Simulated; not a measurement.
Geometry optimisation: input, command and trajectory.

```yaml
crystal:
  lattice:
    - [4.3671812026, 0.0, 0.0]
    - [-2.1835906013, 3.7820898644, 0.0]
    - [0.0, 0.0, 4.795421934]
  atoms:
    - { symbol: Cu, position: [0.0, 0.0, 0.0] }
    - { symbol: Cu, position: [0.0, 0.0, 0.5] }
    - { symbol: Sn, position: [0.3333333333, 0.6666666667, 0.25] }
    - { symbol: Sn, position: [0.6666666667, 0.3333333333, 0.75] }
basis:
  ecutwfc: 420
kpoints:
  mp_grid: { grid: [12, 12, 10] }
hamiltonian:
  xc: pbesol
scf:
  occupations: { method: gaussian, width: 0.1 }
output:
  forces: true
  stress: true
  eigenvalues: true
relax:
  adjacent_minimum: "off"
  f_tol: 0.008
  max_steps: 40
  cell: { stress_tol: 0.015, fix: [a, b, gamma] }
```

```bash
dft run input.yaml --threads 1 --pin off --max-ram 2560MiB --backend cpu --events-out ev --progress --plain --runs-dir out
```

All numbers below come from DFT PBEsol, scalar-relativistic, plane waves, PAW.

Of 4 frames 3 are shown, positions in Å and forces in eV/Å; the SCF threshold varies from step to step. Steps run on the plane waves of an earlier cell, with a Pulay correction in the pressure. The basis is chosen afresh for the last frame, the zero of the energies, and at times for earlier ones too; energy and pressure step there, also at an unchanged geometry.

```xyz
4
Lattice="4.3672 0.0000 0.0000 -2.1836 3.7821 0.0000 0.0000 0.0000 4.7954" Properties=species:S:1:pos:R:3:forces:R:3 pbc="T T T" step=1 free_energy_over_end_meV_per_atom=0.51 pressure_GPa=-5.20
Cu    0.0000    0.0000    0.0000    0.0000    0.0000    0.0000
Cu    0.0000    0.0000    2.3977    0.0000    0.0000    0.0000
Sn    0.0000    2.5214    1.1989    0.0000    0.0000    0.0000
Sn    2.1836    1.2607    3.5966    0.0000    0.0000    0.0000
4
Lattice="4.3672 0.0000 0.0000 -2.1836 3.7821 0.0000 0.0000 0.0000 4.8177" Properties=species:S:1:pos:R:3:forces:R:3 pbc="T T T" step=2 free_energy_over_end_meV_per_atom=0.09 pressure_GPa=-5.56
Cu    0.0000    0.0000    0.0000    0.0000    0.0000    0.0000
Cu    0.0000    0.0000    2.4088    0.0000    0.0000    0.0000
Sn    0.0000    2.5214    1.2044    0.0000    0.0000    0.0000
Sn    2.1836    1.2607    3.6133    0.0000    0.0000    0.0000
4
Lattice="4.3672 0.0000 0.0000 -2.1836 3.7821 0.0000 0.0000 0.0000 4.8277" Properties=species:S:1:pos:R:3:forces:R:3 pbc="T T T" step=4 free_energy_over_end_meV_per_atom=0.00 pressure_GPa=-5.72
Cu    0.0000    0.0000    0.0000    0.0000    0.0000    0.0000
Cu    0.0000    0.0000    2.4138    0.0000    0.0000    0.0000
Sn    0.0000    2.5214    1.2069    0.0000    0.0000    0.0000
Sn    2.1836    1.2607    3.6208    0.0000    0.0000    0.0000
```

Time: 73 s on 1 thread of Intel(R) Xeon(R) Platinum 8488C (Sapphire Rapids), with other jobs on the host, peak memory 0.62 GiB.